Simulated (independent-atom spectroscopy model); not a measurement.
## X-ray reflectivity of LiF / La / Si

Simulated: specular X-ray reflectivity by Parratt recursion with Névot-Croce roughness and Henke factors; no beam divergence or background; θ is the grazing angle of incidence, not 2θ. Photon energy 8047.8 eV; layers from the top.

```csv
layer,density (g/cm³),thickness (nm),roughness of its top (nm)
LiF,2.3,3.19,0.62
La,5.4,2.09,0.7
Si,2.33,substrate,0.47
```

| θ (°) | log₁₀ R |
| --- | --- |
| 0.1 | -0.02 |
| 0.15 | -0.04 |
| 0.2 | -0.09 |
| 0.25 | -0.68 |
| 0.3 | -1.05 |
| 0.35 | -1.32 |
| 0.4 | -1.55 |
| 0.45 | -1.76 |
| 0.5 | -1.98 |
| 0.55 | -2.20 |
| 0.6 | -2.44 |
| 0.65 | -2.69 |
| 0.7 | -2.96 |
| 0.75 | -3.24 |
| 0.8 | -3.53 |
| 0.85 | -3.74 |
| 0.9 | -3.83 |
| 0.95 | -3.82 |
| 1 | -3.77 |
| 1.05 | -3.73 |
| 1.1 | -3.72 |
| 1.15 | -3.74 |
| 1.2 | -3.78 |
| 1.25 | -3.84 |
| 1.3 | -3.92 |
| 1.35 | -4.03 |
| 1.4 | -4.16 |
| 1.45 | -4.31 |
| 1.5 | -4.49 |
| 1.55 | -4.70 |
| 1.6 | -4.96 |
| 1.65 | -5.27 |
| 1.7 | -5.66 |
| 1.75 | -6.18 |
| 1.8 | -6.73 |
| 1.85 | -6.55 |
| 1.9 | -6.22 |
| 1.95 | -6.04 |
| 2 | -5.95 |
| 2.05 | -5.92 |
| 2.1 | -5.95 |
| 2.15 | -6.01 |
| 2.2 | -6.10 |
| 2.25 | -6.23 |
| 2.3 | -6.40 |
| 2.35 | -6.59 |
| 2.4 | -6.80 |
| 2.45 | -7.02 |
| 2.5 | -7.17 |
| 2.55 | -7.23 |
| 2.6 | -7.19 |
| 2.65 | -7.14 |
| 2.7 | -7.09 |
| 2.75 | -7.07 |
| 2.8 | -7.08 |
| 2.85 | -7.11 |
| 2.9 | -7.16 |
| 2.95 | -7.23 |
| 3 | -7.33 |
| 3.05 | -7.44 |

The reflectivity stays below one half from 0.25° on. Away from its ends the grid shows 3 minima deeper than 0.02 in log₁₀ R, and log₁₀ R is -7.4 at 3.05°.
